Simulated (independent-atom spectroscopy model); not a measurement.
# Simulated characterisation of Zr₅Sn₃Se

Density 7.587 g/cm³ (from a DFT-relaxed cell); formula mass 891 g/mol; mass fractions Zr 51.2 %, Sn 40.0 %, Se 8.9 %.

**Photoelectron survey.** Peak areas are calculated for a homogeneous solid (computed cross sections, dipole angular factors, TPP-2M paths, tabulated binding energies of the elements, no chemical shifts). The TPP-2M gap parameter is set to 0, which shortens the paths if the solid is an insulator. Listed are full shells bound by more than 14 eV, with kinetic energy above 150 eV and area above 1 % of the strongest (a doublet is listed only if both partners pass the cuts on binding and kinetic energy, and then whole if its stronger partner passes 1 %); Auger lines and the 2s levels of N, O and F are left out, and shallow levels are bands in real solids.

Conditions: photon energy 1253.6 eV, 60° between source and analyser.

Peaks as binding energy (eV) (assignment, relative intensity): 23.9 (Sn 4d5/2, 15.1), 24.9 (Sn 4d3/2, 10.5), 27.1 (Zr 4p3/2, 10.1), 28.5 (Zr 4p1/2, 5.2), 50.6 (Zr 4s, 5.2), 54.6 (Se 3d5/2, 4.7), 55.5 (Se 3d3/2, 3.2), 83.6 (Sn 4p, 21.8), 137.1 (Sn 4s, 6.3), 160.7 (Se 3p3/2, 8.3), 166.5 (Se 3p1/2, 4.2), 178.8 (Zr 3d5/2, 63.4), 181.1 (Zr 3d3/2, 43.5), 229.6 (Se 3s, 3.6), 329.8 (Zr 3p3/2, 60.4), 343.5 (Zr 3p1/2, 30.3), 430.3 (Zr 3s, 22.3), 484.9 (Sn 3d5/2, 100.0), 493.2 (Sn 3d3/2, 68.3), 714.6 (Sn 3p3/2, 42.3), 756.5 (Sn 3p1/2, 19.0), 884.7 (Sn 3s, 11.6).

**Photon attenuation.** Computed as the mass-weighted sum of elemental attenuation coefficients from the Elam tables.

```
hν (keV)  μ/ρ (cm²/g)  half-value layer (mm)  photo (%)  coherent (%)  incoherent (%)
   8.048        173.7                0.00526       98.3           1.6             0.0
   17.48        26.76                 0.0341       95.1           4.6             0.3
    19.8        51.21                 0.0178       97.8           2.0             0.2
      20        49.89                 0.0183       97.8           2.1             0.2
      30        30.61                 0.0298       97.8           1.9             0.3
      80        2.188                  0.418       89.2           5.5             5.4
     200       0.2602                   3.51       52.3           8.8            38.9
     251       0.1807                   5.06       39.2           8.3            52.5
     355       0.1191                   7.67       22.6           6.5            70.9
     511      0.08777                   10.4       11.8           4.3            83.9
```

**Electron-excited X-ray lines.** Line intensities are computed for a thin foil, without absorption or detector efficiency. Only a fixed set of main lines is modelled (Kα, Kβ; from Sc Lℓ, Lη, Lα, Lβ1-4,6,15, Lγ1-3; from Gd Mα and Mβ, which are rough), and Siegbahn partners within 80 eV are merged at their weighted mean. Lines under 0.5 % are left out.

Conditions: 200 keV beam, spectrum up to 10 keV.

```csv
energy (keV),assignment,relative intensity
1.204,Se Lℓ,0.85
1.379,"Se Lα1,2",19.2
1.419,Se Lβ1,8.2
1.490,"Se Lβ3,4",1.1
1.792,Zr Lℓ,3.9
1.876,Zr Lη,1.4
2.042,"Zr Lα1,2",100.0
2.124,Zr Lβ1,41.3
2.171,Zr Lβ6,0.63
2.196,"Zr Lβ3,4",6.6
2.219,"Zr Lβ2,15",1.2
2.304,Zr Lγ1,0.51
2.503,"Zr Lγ2,3",0.96
3.045,Sn Lℓ,2.1
3.272,Sn Lη,0.68
3.443,"Sn Lα1,2",55.6
3.663,Sn Lβ1,23.5
3.734,"Sn Lβ3,4",9.8
3.905,"Sn Lβ2,15",6.6
4.132,Sn Lγ1,2.8
4.376,"Sn Lγ2,3",1.9
```

**X-ray fluorescence.** Simulated primary fluorescence of a thick homogeneous sample (Sherman equation, xraylib cascade cross sections); no secondary enhancement or detector response. Only a fixed set of main lines is modelled (Kα, Kβ; from Sc Lℓ, Lη, Lα, Lβ1-4,6,15, Lγ1-3; from Gd Mα and Mβ, which are rough), and Siegbahn partners within 80 eV are merged at their weighted mean. Lines under 1 keV or 0.3 % are left out.

Conditions: 8.048 keV photons, incidence 90°, take-off 30° from the surface.

| energy (keV) | assignment | relative intensity | depth (μm) |
| --- | --- | --- | --- |
| 1.379 | Se Lα1,2 | 0.78 | 0.24 |
| 1.419 | Se Lβ1 | 0.39 | 0.25 |
| 1.792 | Zr Lℓ | 0.77 | 0.36 |
| 1.876 | Zr Lη | 0.34 | 0.40 |
| 2.042 | Zr Lα1,2 | 26.8 | 0.48 |
| 2.124 | Zr Lβ1 | 13.6 | 0.53 |
| 2.196 | Zr Lβ3,4 | 3.6 | 0.57 |
| 2.219 | Zr Lβ2,15 | 0.39 | 0.58 |
| 2.503 | Zr Lγ2,3 | 0.33 | 0.35 |
| 3.045 | Sn Lℓ | 2.8 | 0.51 |
| 3.272 | Sn Lη | 1.3 | 0.60 |
| 3.443 | Sn Lα1,2 | 100.0 | 0.68 |
| 3.663 | Sn Lβ1 | 57.8 | 0.79 |
| 3.734 | Sn Lβ3,4 | 26.5 | 0.82 |
| 3.792 | Sn Lβ6 | 0.95 | 0.85 |
| 3.905 | Sn Lβ2,15 | 15.8 | 0.91 |
| 4.132 | Sn Lγ1 | 6.7 | 0.75 |
| 4.376 | Sn Lγ2,3 | 4.8 | 0.75 |

The depth is the 1/e sampling depth of each line in this geometry.
